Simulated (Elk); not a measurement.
# Al: levels along high-symmetry lines

```xyz
1
Lattice="0.0000 2.0195 2.0195 2.0195 0.0000 2.0195 2.0195 2.0195 0.0000" Properties=species:S:1:pos:R:3 pbc="T T T"
Al    0.0000    0.0000    0.0000
```

The conventional cell has a = 4.039 Å, b = 4.039 Å, c = 4.039 Å, α = 90.00°, β = 90.00°, γ = 90.00°. Al (atom 1) is surrounded by 12 Al at 2.86 Å.

Structure from Materials Project entry mp-134 (possibly hypothetical), not relaxed further.

These are results of DFT, PBE, all-electron APW+lo, Dirac cores, scalar-relativistic bands with second-variational spin-orbit coupling (Elk 11.2.3 with local patches), not measurements.


Points in fractions of the reciprocal vectors of this cell: Γ (0, 0, 0), X (0.5, 0, 0.5), U (0.625, 0.25, 0.625), K (0.375, 0.375, 0.75), L (0.5, 0.5, 0.5), W (0.5, 0.25, 0.75). The path joins them by straight lines in the order Γ–X–U–K–Γ–L–W–X; legs that retrace an earlier one aren't tabulated. Energies are in eV from the Fermi level.

Question: Is there a gap?

Answer: none: bands cross the Fermi level, a metal.

Question: List the levels between -5 and 5 eV at the symmetry points.

Answer: 
Γ: none in this range
X: -2.92 (×2), -1.59 (×2)
U: -1.88 (×2), -1.35 (×2), -0.38 (×2)
K: -1.88 (×2), -1.35 (×2), -0.38 (×2)
L: -4.59 (×2), -4.37 (×2)
W: -0.84 (×2), -0.82 (×2), 0.19 (×2), 1.13 (×2)

Cost: the Elk run behind this took 30 s of wall time on one thread (processor not recorded).
